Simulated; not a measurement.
Phonons of a relaxed structure of Ba by density-functional perturbation theory (low response-accuracy setting, no LO–TO term) at Γ and zone-boundary points with q components 0 or ½ of the primitive reciprocal vectors. Computed with PBEsol (plane waves to 420 eV, PAW, scalar-relativistic). Γ-centred k-mesh 14×14×14, Fermi–Dirac smearing 0.05 eV. The values are rounded to 5 cm⁻¹; in metals and narrow-gap cells they move by 10 % and more with mesh and smearing.

```yaml
crystal:
  lattice:
    - [-2.44087, 2.44087, 2.44087]
    - [2.44087, -2.44087, 2.44087]
    - [2.44087, 2.44087, -2.44087]
  atoms:
    - { symbol: Ba, position: [0.00000, 0.00000, 0.00000] }
```

Space group Im-3m (No. 229), bcc (W type).

Task: Is this structure dynamically stable at those wavevectors?

Result: No instability shows at these points (nothing beyond 15i cm⁻¹, the threshold used here). Other wavevectors were not sampled, so this does not prove stability.

Task: Give the phonon wavenumbers.

Result: 
```
q            wavenumbers (cm⁻¹; i marks imaginary)
-----------  -------------------------------------
Γ                                           0 (×3)
N (½, 0, 0)                             25, 50, 80
H (½, ½, ½)                                75 (×3)
```

No spin polarisation in the result.
